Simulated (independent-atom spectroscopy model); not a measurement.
# X-ray reflectivity of In / Si

Simulated: specular X-ray reflectivity by Parratt recursion with Névot-Croce roughness and Henke factors; no beam divergence or background; θ is the grazing angle of incidence, not 2θ. Photon energy 8047.8 eV; layers from the top.

| layer | density (g/cm³) | thickness (nm) | roughness of its top (nm) |
| --- | --- | --- | --- |
| In | 6.51 | 2.65 | 0.32 |
| Si | 2.33 | substrate | 0.8 |

(θ (°), log₁₀ R): (0.100, -0.03), (0.150, -0.05), (0.200, -0.09), (0.250, -0.60), (0.300, -0.92), (0.350, -1.13), (0.400, -1.31), (0.450, -1.46), (0.500, -1.60), (0.550, -1.74), (0.600, -1.86), (0.650, -1.99), (0.700, -2.11), (0.750, -2.23), (0.800, -2.35), (0.850, -2.47), (0.900, -2.59), (0.950, -2.72), (1.000, -2.84), (1.050, -2.97), (1.100, -3.09), (1.150, -3.22), (1.200, -3.35), (1.250, -3.48), (1.300, -3.60), (1.350, -3.72), (1.400, -3.84), (1.450, -3.94), (1.500, -4.04), (1.550, -4.13), (1.600, -4.21), (1.650, -4.28), (1.700, -4.34), (1.750, -4.39), (1.800, -4.44), (1.850, -4.49), (1.900, -4.54), (1.950, -4.59), (2.000, -4.63), (2.050, -4.68), (2.100, -4.73), (2.150, -4.79), (2.200, -4.84), (2.250, -4.89), (2.300, -4.95), (2.350, -5.01), (2.400, -5.07), (2.450, -5.13), (2.500, -5.18), (2.550, -5.24)

The reflectivity stays below one half from 0.25° on. Away from its ends the grid shows no minima deeper than 0.02 in log₁₀ R, and log₁₀ R is -5.2 at 2.55°.
